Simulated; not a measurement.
Input:

Input:
```yaml
crystal:
  lattice:
    - [5.98725, 0.0, 0.0]
    - [0.0, 5.98725, 0.0]
    - [0.0, 0.0, 28.0]
  periodic: [true, true, false]
  atoms:
    - { symbol: As, position: [0.7928932, 0.5, 0.5159429] }
    - { symbol: As, position: [0.2071068, 0.5, 0.5159429] }
    - { symbol: As, position: [0.5, 0.7928932, 0.4840571] }
    - { symbol: As, position: [0.5, 0.2071068, 0.4840571] }
kpoints:
  mp_grid: { grid: [4, 4, 1] }
hamiltonian:
  xc: r2scan
  dispersion: d4
  pseudopotentials: { kind: paw }
scf:
  occupations: { method: gaussian, width: 0.05 }
relax:
  f_tol: 0.02
  max_steps: 150
  cell: {}
output:
  eigenvalues: true
```

Output (shortened):

```
Pseudopotential: As, paw, valence charge 15
Functional definition: r2SCAN
Crystal: 4 atoms, lattice volume = 1003.721 Å³
Basis set: ecut = 500 eV, 25499 PW (Γ), exchange–correlation on 180×180×864 points (64 copies of the dense FFT grid, shifted against one another)
Bands: 36, of which v1, the nominal top of the filled ones, is band 30 counted from 1 (29 counted from 0)
Symmetry: 8 space group operations
Space group: P-4m2 (ITA 115), of the structure as read, at distance tolerance 1.0e-4 Å
k-points: 6 of 16
SCF 1 converged in 7 iterations: F = -19455.495712 eV  dr2 = 4.52e-8
relax step   1: F+E_penalty+E_count = -19455.49571214 eV  Δ(F+E_penalty+E_count) = +0.000e0 eV  max|allowed force component| = 1.253e0 eV/Å  Δτ_max = 0.0000 Å  P = -2.404 N/m  Ω = 1003.721 Å³  fix = [c, alpha, beta]  reactions: c  0.000 N/m  (7 SCF iters, dr2 …
Crystal: 4 atoms, lattice volume = 922.429 Å³
Basis set: ecut = 500 eV, 23483 PW (Γ), exchange–correlation on 180×180×864 points (64 copies of the dense FFT grid, shifted against one another)
SCF 2 converged in 8 iterations: F = -19456.268850 eV  dr2 = 9.38e-8
relax step   2: F+E_penalty+E_count = -19456.26885011 eV  Δ(F+E_penalty+E_count) = -7.731e-1 eV  max|allowed force component| = 8.964e-1 eV/Å  Δτ_max = 0.1942 Å  P = -1.730 N/m  Ω = 922.429 Å³  energy of the carried Pulay correction = +9.308e-4 eV  fix = [c, …
Crystal: 4 atoms, lattice volume = 830.777 Å³
Basis set: ecut = 500 eV, 20975 PW (Γ), exchange–correlation on 180×180×864 points (64 copies of the dense FFT grid, shifted against one another)
SCF 3 converged in 7 iterations: F = -19456.270773 eV  dr2 = 3.34e-7
relax step   3: F+E_penalty+E_count = -19456.27077335 eV  Δ(F+E_penalty+E_count) = -1.923e-3 eV  max|allowed force component| = 1.254e0 eV/Å  Δτ_max = 0.1344 Å  P = +2.156 N/m  Ω = 830.777 Å³  energy of the carried Pulay correction = +2.080e-3 eV  fix = [c, …
Crystal: 4 atoms, lattice volume = 877.994 Å³
Basis set: ecut = 500 eV, 22275 PW (Γ), exchange–correlation on 180×180×864 points (64 copies of the dense FFT grid, shifted against one another)
SCF 4 converged in 8 iterations: F = -19456.469052 eV  dr2 = 6.48e-8
relax step   4: F+E_penalty+E_count = -19456.46905204 eV  Δ(F+E_penalty+E_count) = -1.983e-1 eV  max|allowed force component| = 1.623e-1 eV/Å  Δτ_max = 0.0781 Å  P = -0.073 N/m  Ω = 877.994 Å³  energy of the carried Pulay correction = +1.474e-3 eV  fix = [c, …
Crystal: 4 atoms, lattice volume = 858.681 Å³
Basis set: ecut = 500 eV, 21803 PW (Γ), exchange–correlation on 180×180×864 points (64 copies of the dense FFT grid, shifted against one another)
SCF 5 converged in 7 iterations: F = -19456.474841 eV  dr2 = 6.60e-8
relax step   5: F+E_penalty+E_count = -19456.47484101 eV  Δ(F+E_penalty+E_count) = -5.789e-3 eV  max|allowed force component| = 1.442e-1 eV/Å  Δτ_max = 0.0603 Å  P = -0.002 N/m  Ω = 858.681 Å³  energy of the carried Pulay correction = +1.718e-3 eV  fix = [c, …
Crystal: 4 atoms, lattice volume = 855.614 Å³
Basis set: ecut = 500 eV, 21707 PW (Γ), exchange–correlation on 180×180×864 points (64 copies of the dense FFT grid, shifted against one another)
SCF 6 converged in 5 iterations: F = -19456.478262 eV  dr2 = 2.20e-7
relax step   6: F+E_penalty+E_count = -19456.47826179 eV  Δ(F+E_penalty+E_count) = -3.421e-3 eV  max|allowed force component| = 1.101e-1 eV/Å  Δτ_max = 0.0070 Å  P = -0.011 N/m  Ω = 855.614 Å³  energy of the carried Pulay correction = +1.757e-3 eV  fix = [c, …
Crystal: 4 atoms, lattice volume = 846.894 Å³
Basis set: ecut = 500 eV, 21459 PW (Γ), exchange–correlation on 180×180×864 points (64 copies of the dense FFT grid, shifted against one another)
SCF 7 converged in 7 iterations: F = -19456.431273 eV  dr2 = 8.30e-8
relax step   7: F+E_penalty+E_count = -19456.43127274 eV  Δ(F+E_penalty+E_count) = +4.699e-2 eV  max|allowed force component| = 5.903e-1 eV/Å  Δτ_max = 0.0682 Å  P = -0.094 N/m  Ω = 846.894 Å³  energy of the carried Pulay correction = +1.869e-3 eV  fix = [c, …
Crystal: 4 atoms, lattice volume = 843.393 Å³
Basis set: ecut = 500 eV, 21323 PW (Γ), exchange–correlation on 180×180×864 points (64 copies of the dense FFT grid, shifted against one another)
SCF 8 converged in 10 iterations: F = -19456.481802 eV  dr2 = 2.25e-11
relax step   8: F+E_penalty+E_count = -19456.48180172 eV  Δ(F+E_penalty+E_count) = -3.540e-3 eV  max|allowed force component| = 7.088e-2 eV/Å  Δτ_max = 0.0231 Å  P = +0.052 N/m  Ω = 843.393 Å³  energy of the carried Pulay correction = +1.915e-3 eV  fix = [c, …
Crystal: 4 atoms, lattice volume = 834.654 Å³
Basis set: ecut = 500 eV, 21071 PW (Γ), exchange–correlation on 180×180×864 points (64 copies of the dense FFT grid, shifted against one another)
SCF 9 converged in 5 iterations: F = -19456.493824 eV  dr2 = 8.23e-8
relax step   9: F+E_penalty+E_count = -19456.49382368 eV  Δ(F+E_penalty+E_count) = -1.202e-2 eV  max|allowed force component| = 1.642e-1 eV/Å  Δτ_max = 0.0195 Å  P = -0.152 N/m  Ω = 834.654 Å³  energy of the carried Pulay correction = +2.029e-3 eV  fix = [c, …
Crystal: 4 atoms, lattice volume = 806.392 Å³
Basis set: ecut = 500 eV, 20419 PW (Γ), exchange–correlation on 180×180×864 points (64 copies of the dense FFT grid, shifted against one another)
SCF 10 converged in 6 iterations: F = -19456.495409 eV  dr2 = 1.24e-8
relax step  10: F+E_penalty+E_count = -19456.49540898 eV  Δ(F+E_penalty+E_count) = -1.585e-3 eV  max|allowed force component| = 2.991e-1 eV/Å  Δτ_max = 0.0340 Å  P = +0.251 N/m  Ω = 806.392 Å³  energy of the carried Pulay correction = +2.405e-3 eV  fix = [c, …
Crystal: 4 atoms, lattice volume = 786.956 Å³
Basis set: ecut = 500 eV, 20051 PW (Γ), exchange–correlation on 180×180×864 points (64 copies of the dense FFT grid, shifted against one another)
SCF 11 converged in 6 iterations: F = -19456.495760 eV  dr2 = 7.37e-8
relax step  11: F+E_penalty+E_count = -19456.49576031 eV  Δ(F+E_penalty+E_count) = -3.513e-4 eV  max|allowed force component| = 2.082e-1 eV/Å  Δτ_max = 0.0587 Å  P = +0.202 N/m  Ω = 786.956 Å³  energy of the carried Pulay correction = +2.671e-3 eV  fix = [c, …
Crystal: 4 atoms, lattice volume = 810.501 Å³
Basis set: ecut = 500 eV, 20515 PW (Γ), exchange–correlation on 180×180×864 points (64 copies of the dense FFT grid, shifted against one another)
SCF 12 converged in 6 iterations: F = -19456.513179 eV  dr2 = 8.81e-8
relax step  12: F+E_penalty+E_count = -19456.51317920 eV  Δ(F+E_penalty+E_count) = -1.742e-2 eV  max|allowed force component| = 4.227e-2 eV/Å  Δτ_max = 0.0409 Å  P = +0.017 N/m  Ω = 810.501 Å³  energy of the carried Pulay correction = +2.349e-3 eV  fix = [c, …
Crystal: 4 atoms, lattice volume = 808.404 Å³
Basis set: ecut = 500 eV, 20483 PW (Γ), exchange–correlation on 180×180×864 points (64 copies of the dense FFT grid, shifted against one another)
SCF 13 converged in 5 iterations: F = -19456.513750 eV  dr2 = 1.91e-8
relax step  13: F+E_penalty+E_count = -19456.51374963 eV  Δ(F+E_penalty+E_count) = -5.704e-4 eV  max|allowed force component| = 3.615e-3 eV/Å  Δτ_max = 0.0064 Å  P = +0.000 N/m  Ω = 808.404 Å³  energy of the carried Pulay correction = +2.378e-3 eV  fix = [c, …
Crystal: 4 atoms, lattice volume = 808.404 Å³
Basis set: ecut = 500 eV, 20483 PW (Γ), exchange–correlation on 160×160×864 points (64 copies of the dense FFT grid, shifted against one another)
SCF 14 converged in 6 iterations: F = -19456.512235 eV  dr2 = 3.44e-12
relax step  14: F+E_penalty+E_count = -19456.51223510 eV  Δ(F+E_penalty+E_count) = +1.515e-3 eV  max|allowed force component| = 3.672e-3 eV/Å  Δτ_max = 0.0000 Å  P = -0.003 N/m  Ω = 808.404 Å³  fix = [c, alpha, beta]  reactions: c  0.000 N/m  stress off …
SCF converged after 6 iterations
Free energy (F): -19456.512235 eV
Harris-Foulkes:  -19456.512235 eV  (|F-HF|=7.28e-12)
Internal energy: -19456.512235 eV  (E = F + TS)
E sigma→0 (E₀):  -19456.512235 eV
Fermi energy:    -5.258547 eV
--- Per-component energies (eV) ---
  E_band       = -1877.249289
  E_kinetic    = 407.129715
  E_local      = -76852.113955  (includes V_loc(G=0)·N_el)
  E_nonlocal   = -2681.364085
  E_hartree    = 38339.854946
  E_xc         = -293.852157
  E_vxc        = -335.207234  (∫ρ·V_xc dr)
  E_paw        = -7387.631203  (= ΣΔE_a)
  E_vpaw       = 885.546106  (= ΣTr[D̂ρ^β])
  E_aug_tail   = -0.000024  (compensation charges beyond the density's cutoff)
  E_vtau       = 19.050421  (kinetic-family band-sum trace: ∫τ·v_τ [+ j·A + Jᵃ·Aᵃ] dr)
  E_ewald      = 29017.505055
  E_disp       = -0.210897  (pairwise vdW)
  E_core_change = -5.829631  (= ΣΔE_core)
  E_smearing   =  0.000000  (= −TS)
  E_closure    = 0.000000  (closes the sum)
  Σ components = -19456.512235   (vs F -19456.512235, Δ=0.00e0)
--- Forces (eV/Å), atoms counted from 1 ---
  atom   1  As     0.00253885     0.00000000     0.00367232
  atom   2  As    -0.00253885     0.00000000     0.00367232
  atom   3  As     0.00000000     0.00253885    -0.00367232
  atom   4  As     0.00000000    -0.00253885    -0.00367232
  max |Σ_I F_I| component: 2.08e-17 eV/Å
--- 2D stress c σ (N/m, compression-positive) ---
       -0.003416       0.000000       0.000000
        0.000000      -0.003416       0.000000
        0.000000       0.000000       0.000000
  P = ½ c Tr σ = -0.0034 N/m
--- Band table (eV; the first three rows and the last of 6) ---
  k-point 0: bands = ["-41.5975", "-41.5481", "-41.5435", "-41.5420", "-41.5420", "-41.5018", "-41.4540", "-41.4540", "-41.4513", "-41.4415", "-41.4293", "-41.4293", "-41.4092", "-41.4078", "-41.3975", "-41.3975", "-41.3918", "-41.3776", "-41.3776", …
  k-point 1: bands = ["-41.5889", "-41.5536", "-41.5456", "-41.5442", "-41.5278", "-41.4993", "-41.4587", "-41.4543", "-41.4496", "-41.4475", "-41.4328", "-41.4238", "-41.4122", "-41.4098", "-41.4029", "-41.3964", "-41.3876", "-41.3806", "-41.3772", …
  k-point 2: bands = ["-41.5798", "-41.5573", "-41.5489", "-41.5362", "-41.5190", "-41.5043", "-41.4584", "-41.4541", "-41.4528", "-41.4445", "-41.4397", "-41.4240", "-41.4194", "-41.4126", "-41.3979", "-41.3954", "-41.3866", "-41.3842", "-41.3764", …
  k-point 5: bands = ["-41.5677", "-41.5374", "-41.5374", "-41.5278", "-41.5278", "-41.5250", "-41.4750", "-41.4479", "-41.4455", "-41.4360", "-41.4304", "-41.4304", "-41.4225", "-41.4225", "-41.4209", "-41.3868", "-41.3846", "-41.3846", "-41.3794", …
  ° read free of the cell's end (the report's vacuum.weakly_bound_levels)
--- Relaxed structure (13 steps of the walk, 12 accepted, 1 SCFs on fresh bases) ---
  F+E_penalty+E_count = -19456.51223510 eV   max|allowed force component| = 3.672e-3 eV/Å   (the final SCF, on the basis selected at the relaxed cell)
  cell:  # Å, volume = 808.4044 Å³
    - [5.3732287702771835, 0.0, -5.499974980904987e-80]
    - [0.0, 5.3732287702771835, -1.110077076533808e-96]
    - [-2.5721207476778093e-79, -5.191391397210175e-96, 28.0]
  atoms:
    - { symbol: As, position: [0.7664073318333834, 0.5, 0.5261397796470904] }
    - { symbol: As, position: [0.2335926681666164, 0.5, 0.5261397796470904] }
    - { symbol: As, position: [0.5, 0.7664073318333834, 0.47386022035290937] }
    - { symbol: As, position: [0.5, 0.23359266816661636, 0.47386022035290937] }
```

Cost: about 11 core-minutes (a rough figure) on shared cores.

The layer was typed in or built on a layer type; whether it exists free-standing was not checked. The r²SCAN+D4 relaxation kept the symmetry of its start; whether a distortion lowers the energy is not shown. Scalar-relativistic: spin–orbit coupling is off unless named, which matters more the heavier the elements.

Potentials: the later of the program's two PAW sets.

The program is a plane-wave DFT code.
